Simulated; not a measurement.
**Data sheet: GaPd3N (DFT)**

GaPd$_{3}$N:
```xyz
5
Lattice="4.0851 0.0000 0.0000 0.0000 4.0851 0.0000 0.0000 0.0000 4.0851" Properties=species:S:1:pos:R:3 pbc="T T T"
Ga     0.0000     0.0000     0.0000
Pd     0.0000     2.0425     2.0425
Pd     2.0425     0.0000     2.0425
Pd     2.0425     2.0425     0.0000
N      2.0425     2.0425     2.0425
```

Space group Pm-3m (No. 221), anti-perovskite; conventional cell a = b = c = 4.0851 Å, α = β = γ = 90.00°.

Method: plane-wave PAW PBEsol. Geometry: relaxed at this level of theory. Other levels are named where they apply.

**Cell and energy**

```
Property                                                       Value
-----------------------------------------------------  -------------
Volume per atom                                             13.63 Å³
Density                                                   9.82 g/cm³
Formation energy from the elements (no fitted shifts)  0.066 eV/atom
```

**Electronic structure**

```
Quantity                                                                    Result
------------------------------------  --------------------------------------------
Electronic character                                             metallic (no gap)
Density of states at the Fermi level  0.45 states/eV per atom (mean over ±0.08 eV)
Gap with spin–orbit coupling                                       none (metallic)
```

**Mechanics**

```
Property                                                                      Result
--------------------------------------------  --------------------------------------
Bulk modulus (Birch–Murnaghan fit)                                           185 GPa
Pressure derivative B′                                                           5.2
Elastic constants (relaxed ions, GPa)               C11 = 283, C12 = 136, C44 = 18.1
Mechanical stability                          stable (all eigenvalues of C positive)
Hill bulk and shear moduli                                          185 and 33.1 GPa
Young's modulus                                                             93.8 GPa
Poisson's ratio                                                                 0.42
Debye temperature from the elastic constants                                   260 K
```

**Phonons**

```
Item                                                    Result
-----------------------------  -------------------------------
Highest zone-centre frequency                         519 cm⁻¹
Zone-centre stability          unstable, softest mode 59i cm⁻¹
```

The start of the workflow was typed in or built on a structure type; neither database checked (COD, Materials Project) lists it. Whether it is the stable phase at ambient conditions was not checked. The cell was relaxed with PBEsol under the symmetry of its start. The run is not spin-polarised. As this level gives no gap, shear constants depend on the k-mesh and smearing (Fermi–Dirac, 0.1 eV here). As this level gives no gap, phonon frequencies hold no LO–TO term and depend on the k-mesh and smearing (Fermi–Dirac, 0.1 eV here). The references are the lowest solids computed at this level, not always the standard phases (solids in place of the gases). Scalar-relativistic: spin–orbit coupling is off unless named, which matters more the heavier the elements.

Potentials: the earlier of the program's two PAW sets. The files were generated under PBE; for other functionals the program regenerates the frozen cores, and for LDA and PBEsol the local potential too.
